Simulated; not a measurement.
The relaxed structure here is a generated cell of Li: the first start was made by placing the elements on the sites of a structure type, and the end was not matched to a known phase here, so it may be hypothetical. Known forms of Li include space group No. 229.

The end point of a relaxation of Li. Space group Fd-3m (No. 227), diamond type. Level of theory: r2SCAN (plane waves to 500 eV, PAW, scalar-relativistic).

```cif
data_Li8
_chemical_formula_sum 'Li8'
_space_group_name_H-M_alt 'Fd-3m :1'
_space_group_IT_number 227
_space_group_name_Hall 'F 4d 2 3 -1d'
_cell_length_a 5.92498
_cell_length_b 5.92498
_cell_length_c 5.92498
_cell_angle_alpha 90.000
_cell_angle_beta 90.000
_cell_angle_gamma 90.000
loop_
_atom_site_label
_atom_site_type_symbol
_atom_site_symmetry_multiplicity
_atom_site_Wyckoff_symbol
_atom_site_fract_x
_atom_site_fract_y
_atom_site_fract_z
_atom_site_occupancy
Li1 Li 8 b 0.50000 0.50000 0.50000 1
```
(The calculation used a cell of 2 atoms; values per cell refer to that cell.)

```json
{
  "volume_per_atom": "26.00 Å³",
  "band_gap": "no gap (metallic)",
  "Density of states at the Fermi level": "about 0.39 states/eV/atom (0.05 eV Fermi–Dirac broadening, 14×14×14 k-mesh)",
  "shortest_distances": "Li–Li 2.57 Å",
  "k-mesh": "14×14×14"
}
```

Band energies at high-symmetry points (eV from the Fermi level; labels of this space group; no spin-orbit coupling), from −5 eV up to 1.0 eV:

| point | energies |
|---|---|
| Γ | -3.70 |
| X | 0.09 0.09 |
| U | 0.11 0.54 0.92 |
| K | 0.11 0.54 0.92 |
| L | -1.35 -0.36 |
| W | 0.65 0.65 |

No spin polarisation in the result.

The run could not lose the symmetry of its start: the end is stationary, and may be a saddle point rather than a minimum.

All atoms sit on sites fixed by symmetry, so only the cell could relax.
